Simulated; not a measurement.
Here is the system:

Gd$_{2}$SO$_{2}$:
```xyz
5
Lattice="3.8534 0.0000 0.0000 -1.9267 3.3371 0.0000 0.0000 0.0000 6.6709" Properties=species:S:1:pos:R:3 pbc="T T T"
Gd     0.0000     2.2248     1.8788
Gd     1.9267     1.1124     4.7921
O      0.0000     2.2248     4.1946
O      1.9267     1.1124     2.4763
S      0.0000     0.0000     0.0000
```
The run is spin-polarised.

This is the r²SCAN-relaxed structure.

**Question.** All from r²SCAN in a plane-wave PAW code, unless another level is named. Predict the Bader charges.

**Answer.** Gd +2.07, O -1.38, S -1.38 e.

Space group P-3m1. The workflow started from an entry of the Crystallography Open Database (COD, 293 K). Its standing as an ambient phase is unchecked. Symmetry was held in the r²SCAN relaxation; whether a distortion lowers the energy is not shown. Magnetic state: ferromagnetic, which is not the ground state: of 2 collinear orders compared at this geometry, the antiferromagnetic one came out slightly lower in energy. Caveat: open 4f shells can settle in a state that is not the lowest. Other orbital occupations within this spin state were not tried. No Hubbard U is applied. Scalar-relativistic: spin–orbit coupling is off unless named, which matters more the heavier the elements.

Potentials: the later of the program's two PAW sets.
